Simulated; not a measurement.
Ti₂Cu (MoSi2 or CaC2 type, space group No. 139) at seven volumes, r²SCAN (plane waves, PAW), shape and atoms relaxed at each. One row is withheld.

| V (Å³/atom) | P (GPa) |
|---|---|
| 13.835 | 15.29 |
| 14.291 | 9.41 |
| 14.747 | ? |
| 15.203 | 0.00 |
| 15.659 | -3.74 |
| 16.115 | -6.95 |
| 16.571 | -9.70 |

**Question.** Fit the shown pressures and predict the withheld one.

**Answer.** Third-order Birch–Murnaghan: P = (3/2)B₀(x^(7/2) − x^(5/2))[1 + (3/4)(B′ − 4)(x − 1)] with x = (V₀/V)^(2/3). Least squares on the six rows gives V₀ = 15.203 Å³/atom, B₀ = 134.1 GPa, B′ = 4.04. At V = 14.747, x = 1.0205 and P = 4.34 GPa. The run itself gave 4.35 GPa.

Space group I4/mmm (MoSi2 or CaC2 type). The workflow started from a Materials Project entry (that database holds measured and hypothetical structures alike); the Crystallography Open Database copy checked does not list it. Whether it is the stable phase at ambient conditions was not checked. Symmetry was held in the r²SCAN relaxation; its stability against distortions is not shown here. The run is not spin-polarised.

Potentials: the later of the program's two PAW sets.
